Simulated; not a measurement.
YIn:
```
CELL_PARAMETERS angstrom
      3.76786     0.00000     0.00000
      0.00000     3.76786     0.00000
      0.00000     0.00000     3.76786
ATOMIC_POSITIONS crystal
  Y  0.50000 0.50000 0.50000
  In 0.00000 0.00000 0.00000
```

Relaxed with PBE. Special points in fractions of this cell's reciprocal vectors: Γ (0.000, 0.000, 0.000); X (0.000, 0.500, 0.000); M (0.500, 0.500, 0.000); R (0.500, 0.500, 0.500).

List the band energies nearest the Fermi level at these points for plane-wave PAW PBE.

In eV from the Fermi level; about four levels below and three above (degenerate sets whole), none deeper than 8.9 eV; points with the same levels are listed once.

```csv
k,below,above
Γ,-7.98 -0.31 -0.31,2.97 2.97 2.97
X,-5.68 -4.06,0.13 0.65 0.65
M,-5.18 -1.46 -1.46 -0.39,2.14 2.14 4.61
R,-2.53 -2.45 -2.45 -2.45,3.69 3.69 3.69
```

Space group Pm-3m (CsCl type). The workflow started from a Materials Project entry (that database holds measured and hypothetical structures alike); the Crystallography Open Database files this formula in space group No. 221, but the cells were not matched. Whether it is the stable phase at ambient conditions was not checked. The PBE relaxation kept the symmetry of its start; whether a distortion lowers the energy is not shown. No spin polarisation was allowed. Scalar-relativistic: spin–orbit coupling is off unless named, which matters more the heavier the elements.

Potentials: the earlier of the program's two PAW sets.
